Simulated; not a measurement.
GaAs:
```yaml
crystal:
  lattice:
    - [0.00000, 2.83270, 2.83270]
    - [2.83270, 0.00000, 2.83270]
    - [2.83270, 2.83270, 0.00000]
  atoms:
    - { symbol: Ga, position: [0.00000, 0.00000, 0.00000] }
    - { symbol: As, position: [0.75000, 0.75000, 0.75000] }
```

Relaxed with r²SCAN.

### Question
Give charges and volumes of the independent atoms from Bader basins, with the unnamed program at the r²SCAN level (PAW).

### Answer


```
atom  Bader charge (e)  Bader volume (Å³)
----  ----------------  -----------------
Ga1              +0.77               16.6
As2              -0.77               28.8
```

Space group F-43m (zinc blende). Symmetry was held in the r²SCAN relaxation; phonons on a q-mesh show no instability.

Potentials: the earlier of the program's two PAW sets. The files were generated under PBE; for other functionals the program regenerates the frozen cores, and for LDA and PBEsol the local potential too.
